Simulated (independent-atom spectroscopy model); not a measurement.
Simulated for a thin foil from relativistic binary-encounter-Bethe cross sections with tabulated yields, Coster-Kronig feeding and branching; no absorption or detector response. Only a fixed set of main lines is modelled (Kα, Kβ; from Sc Lℓ, Lη, Lα, Lβ1-4,6,15, Lγ1-3; from Gd Mα and Mβ, which are rough), and Siegbahn partners within 80 eV are merged at their weighted mean. Lines under 0.5 % are left out. Conditions: 120 keV beam, spectrum up to 40 keV.

Question: Every element of the compound shows at least one peak. Which elements are present, and in what ratio?

| energy (keV) | relative intensity |
| --- | --- |
| 0.884 | 5.6 |
| 0.907 | 2.0 |
| 1.012 | 100.0 |
| 1.035 | 38.9 |
| 1.107 | 5.2 |
| 3.954 | 0.68 |
| 4.465 | 17.7 |
| 4.827 | 7.9 |
| 4.897 | 3.1 |
| 5.157 | 2.8 |
| 5.531 | 1.3 |
| 5.804 | 0.71 |
| 8.631 | 84.5 |
| 9.572 | 11.6 |
| 31.817 | 0.95 |
| 32.194 | 1.8 |
| 36.353 | 0.52 |

In this model the signal per atom, relative to the largest, is 1.00 for the peak at 1.012, 0.886 for the peak at 4.465.

Answer: BaZn₅. Assignments: 0.884 Zn Lℓ, 0.907 Zn Lη, 1.012 Zn Lα1,2, 1.035 Zn Lβ1, 1.107 Zn Lβ3,4, 3.954 Ba Lℓ, 4.465 Ba Lα1,2, 4.827 Ba Lβ1, 4.897 Ba Lβ3,4, 5.157 Ba Lβ2,15, 5.531 Ba Lγ1, 5.804 Ba Lγ2,3, 8.631 Zn Kα1,2, 9.572 Zn Kβ1,3, 31.817 Ba Kα2, 32.194 Ba Kα1, 36.353 Ba Kβ1,3. Intensity over signal per atom gives Zn 100.0/1.00 ≈ 100, Ba 17.7/0.886 ≈ 20, in the ratio 5 : 1.
